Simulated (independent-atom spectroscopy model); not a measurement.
Microprobe k-ratios of K₂TeCl₆

Material: K₂TeCl₆, density 2.667 g/cm³ (from a cell in the Crystallography Open Database). Simulated microprobe data: single-scattering Monte Carlo (8000 tracks, Dirac elastic cross sections, Joy-Luo stopping), k-ratios against notional pure-element standards, absorption on the way out, no fluorescence or Coster-Kronig feeding. H to Be give no line.

Beam 25 keV at normal incidence, take-off angle 40°.

```tsv
line	mass share (%)	k-ratio	k / mass fraction	escaping fraction	mean depth (nm)
K Kα	18.7	0.140	0.75	0.63	1500
Te Lα	30.5	0.217	0.71	0.66	1500
Cl Kα	50.8	0.466	0.92	0.75	1600
```

Run: 1.3 s of CPU time on 1 thread of Intel(R) Xeon(R) Processor @ 2.60GHz (shared host), peak memory 0.87 GiB. The time includes the standards where they had not yet been cached.
